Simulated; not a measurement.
Question: Lu (hcp (Mg type), space group No. 194) is relaxed with DFT-PBEsol with PAW potentials. What lattice parameters of the conventional cell result?

Answer: a = 3.443 Å, c = 5.348 Å.

Space group P6_3/mmc (hcp (Mg type)). Symmetry was held in the PBEsol relaxation. Axis ratios of metals converge slowly with the k-mesh, so a and c are less sure than the volume. Spin–orbit coupling is left out wherever it is not named.

Potentials: the earlier of the program's two PAW sets. The files were generated under PBE; for other functionals the program regenerates the frozen cores, and for LDA and PBEsol the local potential too.
